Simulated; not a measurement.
A starting guess for SnC:

```yaml
crystal:
  lattice:
    - [0.00000, 2.34197, 2.34197]
    - [2.34197, 0.00000, 2.34197]
    - [2.34197, 2.34197, 0.00000]
  atoms:
    - { symbol: C, position: [0.00000, 0.00000, 0.00000] }
    - { symbol: Sn, position: [0.50000, 0.50000, 0.50000] }
```

Question: What pressure does DFT-PBE with PAW potentials find here?

Answer: 11.4 GPa.

Question: Cell and atoms are relaxed under the start's symmetry. What changes?

Answer: The volume grows by 7.8 % and the energy changes by -32 meV/atom; space group Fm-3m. Structure at the end of this first relaxation, on a coarse k-mesh:
```yaml
crystal:
  lattice:
    - [0.00000, 2.40131, 2.40131]
    - [2.40131, 0.00000, 2.40131]
    - [2.40131, 2.40131, 0.00000]
  atoms:
    - { symbol: C, position: [0.00000, 0.00000, 0.00000] }
    - { symbol: Sn, position: [0.50000, 0.50000, 0.50000] }
```

A made-up cell: these elements were put on the sites of a structure type; neither database checked (COD, Materials Project) lists it. Its standing as an ambient phase is unchecked. The cell was relaxed with PBE under the symmetry of its start; whether a distortion lowers the energy is not shown. Spin–orbit coupling is left out wherever it is not named.

Potentials: the earlier of the program's two PAW sets.
